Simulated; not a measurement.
**How settings move the G0W0 gap of Mg₂SO (ordering on zincblende)**

An ordered 4-atom cell of Mg₂SO on the zincblende lattice (P-4m2), relaxed with r2SCAN; one-shot G0W0 without spin-orbit coupling. No spin polarisation and no zero-point or thermal motion; the cell was built from a prototype and may be hypothetical.

```
CELL_PARAMETERS angstrom
3.67487 0.00000 0.00000
0.00000 3.67487 0.00000
0.00000 0.00000 4.88397
ATOMIC_POSITIONS crystal
O 0.00000 0.00000 0.00000
Mg 0.00000 0.50000 0.81132
S 0.50000 0.50000 0.50000
Mg 0.50000 0.00000 0.18868
```

Gaps are read over the mesh points alone. G0W0 values are finite-basis, finite-mesh values.

| start | potentials | frequency model | mesh | empty bands | screening cutoff (eV) | Kohn-Sham gap (eV) | G0W0 gap (eV) |
| --- | --- | --- | --- | --- | --- | --- | --- |
| PBE | PAW | contour deformation | 4×4×4 | 149 | 100 | 1.63 | 3.16 |
| PBE | PAW | contour deformation | 4×4×4 | 361 | 180 | 1.63 | 3.33 |
| PBE | PAW | contour deformation | 4×4×4 | 701 | 260 | 1.63 | 3.37 |
| HSE06 | PAW | contour deformation | 4×4×4 | 361 | 180 | 2.68 | 3.97 |
| r2SCAN | PAW | contour deformation | 4×4×4 | 361 | 180 | 2.18 | 3.71 |
| PBE0 | PAW | contour deformation | 4×4×4 | 361 | 180 | 3.38 | 4.18 |
| PBE | PAW | Godby-Needs pole | 4×4×4 | 361 | 180 | 1.63 | 3.33 |
| PBE | PAW | contour deformation | 6×6×4 | 107 | 80 | 1.64 | 3.09 |
| PBE | norm-conserving | contour deformation | 4×4×4 | 361 | 180 | 1.63 | 3.31 |

G0W0 moves the gap on the mesh from 1.63 eV (PBE) to 3.37 eV (R to Γ). Renormalisation factors Z lie between 0.73 and 0.82.

Raising bands and cutoff together moves the gap by +0.17 eV (100 to 180 eV), then +0.05 eV (180 to 260 eV); the last step is still large, so the basis limit isn't reached. Starting from HSE06 (2.68 eV against PBE's 1.63 eV) gives 3.97 eV, +0.64 eV from G0W0@PBE at the same screening cutoff. Starting from r2SCAN (2.18 eV against PBE's 1.63 eV) gives 3.71 eV, +0.38 eV from G0W0@PBE at the same screening cutoff. Starting from PBE0 (3.38 eV against PBE's 1.63 eV) gives 4.18 eV, +0.86 eV from G0W0@PBE at the same screening cutoff. The Godby-Needs plasmon pole differs from contour deformation by +0.01 eV. Norm-conserving potentials (wave cutoff 1240 eV against 420 eV) shift the quasiparticle gap by -0.01 eV and the PBE gap by 0.00 eV. r2SCAN runs take a wave cutoff of 500 eV.

Timing: 9 timed runs behind this (inputs of 4 atoms) took 11 to 44 s of wall time each (median 22 s), on one NVIDIA H100 GPU, with 2 threads of AMD EPYC 7R13 (Zen 3). The hosts were shared, so the times are rough. The program was a development build.
